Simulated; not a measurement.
YSi₂Rh₃: what symmetry allows forces and stress to be

```
Y Si Rh
1.0
     5.47194    0.00000    0.00000
    -2.73597    4.73884    0.00000
     0.00000    0.00000    3.60374
Y Si Rh
1 2 3
Cartesian
  0.0000 0.0000 0.0000
  2.7360 1.5796 0.0000
  0.0000 3.1592 0.0000
  -1.3680 2.3694 1.8469
  1.3680 2.3694 1.8019
  2.7360 0.0000 1.8019
```

Method: DFT PBEsol, scalar-relativistic, plane waves, PAW.

Settings: cutoff 420 eV, Γ-centred mesh 9×9×8 on the computed 6-atom cell, Gaussian smearing of 0.10 eV; no spin polarisation.

This distorted cell has space group Cmm2, with 4 operations.

Q: Without a calculation: in which directions can each atom feel a force?

A: A force must be left unchanged by every operation that keeps its atom in place, so it lies in the space that those operations leave fixed. Atoms that the group maps onto each other feel forces of one size.
```tsv
atom	site symmetry	operations at the site	equivalent to atom	allowed force (Cartesian)
Y1	mm2	4	1	along (0.00, 0.00, 1.00)
Si2	m..	2	2	in the plane normal to (-0.50, 0.87, 0.00)
Si3	m..	2	2	in the plane normal to (-0.50, 0.87, 0.00)
Rh4	mm2	4	4	along (0.00, 0.00, 1.00)
Rh5	..2	2	5	along (0.00, 0.00, 1.00)
Rh6	..2	2	5	along (0.00, 0.00, 1.00)
```

That leaves 5 independent force components of 18, tied by 1 condition that the forces sum to zero, so 4 remain. A relaxation in this cell that keeps the symmetry moves the atoms in these directions alone.

Q: And the stress tensor?

A: It must be invariant under the point group, which leaves 3 independent components: yz, xz vanish. Further linear relations between components hold in this frame.

Q: Do the computed values obey this?

A: Yes. Forces (eV/Å):
```
Y1   0.000  0.000  0.029
Si2 -0.017 -0.010  0.237
Si3  0.017  0.010  0.237
Rh4  0.000  0.000 -0.379
Rh5  0.000  0.000 -0.062
Rh6  0.000  0.000 -0.062
```

Stress (GPa, compression positive, xx yy zz yz xz xy): -0.16 -0.21 3.67 0.00 0.00 0.04. The program imposes the same operations on density, forces and stress, so this confirms the analysis and is no independent test of the calculation.

Run time: the PBEsol single point behind this (6 atoms in its input) took 98 s (wall time) on one thread (processor not recorded). The program was a development build.
